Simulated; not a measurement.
Geometry optimisation: input, command and trajectory.

```yaml
crystal:
  lattice:
    - [0.0, 3.657328102, 3.657328102]
    - [3.657328102, 0.0, 3.657328102]
    - [3.657328102, 3.657328102, 0.0]
  atoms:
    - { symbol: Ca, position: [0.0, 0.0, 0.0] }
    - { symbol: As, position: [0.5, 0.5, 0.5] }
    - { symbol: As, position: [0.25, 0.25, 0.25] }
    - { symbol: As, position: [0.75, 0.75, 0.75] }
basis:
  ecutwfc: 420
kpoints:
  mp_grid: { grid: [4, 4, 4] }
hamiltonian:
  xc: pbe
scf:
  occupations: { method: gaussian, width: 0.1 }
  lower_state_search: "off"
output:
  forces: true
  stress: true
  eigenvalues: true
relax:
  adjacent_minimum: "off"
  f_tol: 0.04
  max_steps: 70
  cell: { stress_tol: 0.4 }
```

```bash
dft run input.yaml --threads 1 --pin off --max-ram 2560MiB --backend cpu --events-out ev --progress --plain --runs-dir out
```

Theory: DFT PBE, scalar-relativistic, plane waves, PAW.

Of 4 frames 4 are shown, positions in Å and forces in eV/Å; the SCF threshold varies from step to step. Steps run on the plane waves of an earlier cell, with a Pulay correction in the pressure. The basis is chosen afresh for the last frame, the zero of the energies, and at times for earlier ones too; energy and pressure step there, also at an unchanged geometry.

```xyz
4
Lattice="0.0000 3.6573 3.6573 3.6573 0.0000 3.6573 3.6573 3.6573 0.0000" Properties=species:S:1:pos:R:3:forces:R:3 pbc="T T T" step=1 free_energy_over_end_meV_per_atom=46.40 pressure_GPa=-5.09
Ca    0.0000    0.0000    0.0000    0.0000    0.0000    0.0000
As    3.6573    3.6573    3.6573    0.0000    0.0000    0.0000
As    1.8287    1.8287    1.8287    0.0000    0.0000    0.0000
As    5.4860    5.4860    5.4860    0.0000    0.0000    0.0000
4
Lattice="0.0000 3.5054 3.5054 3.5054 0.0000 3.5054 3.5054 3.5054 0.0000" Properties=species:S:1:pos:R:3:forces:R:3 pbc="T T T" step=2 free_energy_over_end_meV_per_atom=0.28 pressure_GPa=0.72
Ca    0.0000    0.0000    0.0000    0.0000    0.0000    0.0000
As    3.5054    3.5054    3.5054    0.0000    0.0000    0.0000
As    1.7527    1.7527    1.7527    0.0000    0.0000    0.0000
As    5.2580    5.2580    5.2580    0.0000    0.0000    0.0000
4
Lattice="0.0000 3.5228 3.5228 3.5228 0.0000 3.5228 3.5228 3.5228 0.0000" Properties=species:S:1:pos:R:3:forces:R:3 pbc="T T T" step=3 free_energy_over_end_meV_per_atom=-0.24 pressure_GPa=-0.15
Ca    0.0000    0.0000    0.0000    0.0000    0.0000    0.0000
As    3.5228    3.5228    3.5228    0.0000    0.0000    0.0000
As    1.7614    1.7614    1.7614    0.0000    0.0000    0.0000
As    5.2842    5.2842    5.2842    0.0000    0.0000    0.0000
4
Lattice="0.0000 3.5228 3.5228 3.5228 0.0000 3.5228 3.5228 3.5228 0.0000" Properties=species:S:1:pos:R:3:forces:R:3 pbc="T T T" step=4 free_energy_over_end_meV_per_atom=0.00 pressure_GPa=-0.16
Ca    0.0000    0.0000    0.0000    0.0000    0.0000    0.0000
As    3.5228    3.5228    3.5228    0.0000    0.0000    0.0000
As    1.7614    1.7614    1.7614    0.0000    0.0000    0.0000
As    5.2842    5.2842    5.2842    0.0000    0.0000    0.0000
```

The start puts this composition into another compound's structure type, which needn't suit it. At the end the space group is Fm-3m (tolerance 0.05 Å).

Time: 3.8 s on 1 thread of Intel(R) Xeon(R) 6975P-C (Granite Rapids) (shared host), peak memory 0.4 GiB.

The k mesh is coarse.